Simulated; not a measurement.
Relaxed-ion elastic tensor of SrAlSi in space group P-6m2 (No. 187; Sr on 1a, Al on 1f, Si on 1d) in GPa (Voigt order), plane-wave PAW PBE; density 3.17 g/cm³, 24.93 Å³ per atom.

```
 130  44.6  21.0   0.0   0.0   0.0
44.6   130  21.0   0.0   0.0   0.0
21.0  21.0  68.4   0.0   0.0   0.0
 0.0   0.0   0.0  37.2   0.0   0.0
 0.0   0.0   0.0   0.0  37.2   0.0
 0.0   0.0   0.0   0.0   0.0  42.6
```

**Question.** Is the crystal mechanically stable?

**Answer.** Yes: the smallest eigenvalue of C is 37.2 GPa.

**Question.** Work out the Voigt, Reuss and Hill averages.

**Answer.** K_V = 55.7, K_R = 48.6, K_H = 52.1; G_V = 39.5, G_R = 38.2, G_H = 38.8 GPa.

**Question.** Give Young's modulus, Poisson's ratio, Pugh's ratio and the universal anisotropy index.

**Answer.** E = 9KG/(3K + G) = 93.3 GPa; ν = 0.20; K/G = 1.34 (brittle by the Pugh limit of 1.75); A_U = 5G_V/G_R + K_V/K_R − 6 = 0.32.

**Question.** Estimate the sound speeds and the Debye temperature.

**Answer.** v_l = √((K + 4G/3)/ρ) = 5730 m/s, v_t = √(G/ρ) = 3500 m/s, mean 3870 m/s; Θ = (h/k)(3n/4πV)^(1/3) v_m = 394 K.

**Question.** Solve the Christoffel equation for the three sound speeds along x, y, z.

**Answer.** Eigenvalues of C_ijkl n_j n_l equal ρv². In km/s, slowest first: x 3.43, 3.67, 6.40; y 3.43, 3.67, 6.40; z 3.43, 3.43, 4.65.

**Question.** How much does each axis shrink under pressure?

**Answer.** Linear compressibilities β_i = Σ_j S_ij (j = 1 to 3): x 4.3, y 4.3, z 12 per TPa.

The first step of the workflow began from a Materials Project structure, measured or hypothetical; the Crystallography Open Database copy checked does not list it. With Al and Si taken as one species the cell has the higher symmetry P6/mmm, so it may be an ordered model of a mixed-site phase. Whether it is the stable phase at ambient conditions was not checked. The cell was relaxed with PBE under the symmetry of its start; of distortions, only those at the zone centre were tested. As this level gives no gap, shear constants depend on the k-mesh and smearing (Fermi–Dirac, 0.1 eV here).

Potentials: the later of the program's two PAW sets.
